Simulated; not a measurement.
**How far is this NaMn2C2 from the hull?**

All numbers below come from an electronic-structure code, DFT PBE, scalar-relativistic, plane waves, PAW. Settings: cutoff 420 eV, Γ-centred meshes spaced at most about 0.3 Å⁻¹, and about 0.25 Å⁻¹ or finer for metals (2π included), Gaussian smearing. Spin is collinear.

Formation energies are uncorrected and refer to the elements' standard structures at the same level.

All energies are static (0 K, no zero-point motion). The reference form of C is held partly by dispersion forces, which this level lacks. The magnetic state reached may not be the lowest.

The competitors are the elements and 5 reference phases of this chemical system (from databases or known types: Mn23C6, Mn3C, Mn5C2, Mn7C3, NaC), relaxed at the same level; other known phases may be missing.

The candidate was reached from: ordered mixture with vacancies on the cation sites of antifluorite.

```cif
data_structure
_symmetry_space_group_name_H-M 'P-4m2'
_symmetry_Int_Tables_number 115
_cell_length_a 3.4646
_cell_length_b 3.4646
_cell_length_c 4.7992
_cell_angle_alpha 90.000
_cell_angle_beta 90.000
_cell_angle_gamma 90.000
_cell_volume 57.61
loop_
_atom_site_label
_atom_site_type_symbol
_atom_site_symmetry_multiplicity
_atom_site_Wyckoff_symbol
_atom_site_fract_x
_atom_site_fract_y
_atom_site_fract_z
_atom_site_occupancy
Na1 Na 1 a 0.00000 0.00000 0.00000 1
Mn1 Mn 1 c 0.50000 0.50000 0.50000 1
Mn2 Mn 1 b 0.50000 0.50000 0.00000 1
C1 C 2 g 0.50000 0.00000 0.68250 1
```

The lowest competing mixture at this composition:

```csv
phase,space group,source,share of atoms,ΔE_f (eV/atom)
Na,-,element,0.2000,-0.0014
C,-,element,0.2957,-0.0002
Mn23C6,Fm-3m (No. 225),Materials Project,0.5043,-0.082
```

The lowest database cells of Na (-0.0014) and C (-0.0002) lie slightly below the reference, hence the non-zero entries.

Question: What are the hull's energy here, the candidate's formation energy and its margin?

Answer: The hull lies at -0.042 eV/atom, the weighted sum of the last column. The candidate has 1.060 eV/atom, which is 1.10 eV/atom above it. The candidate matches no cell in the subsets of the Crystallography Open Database and the Materials Project at hand. A phase this far over the hull is unlikely to be made. 
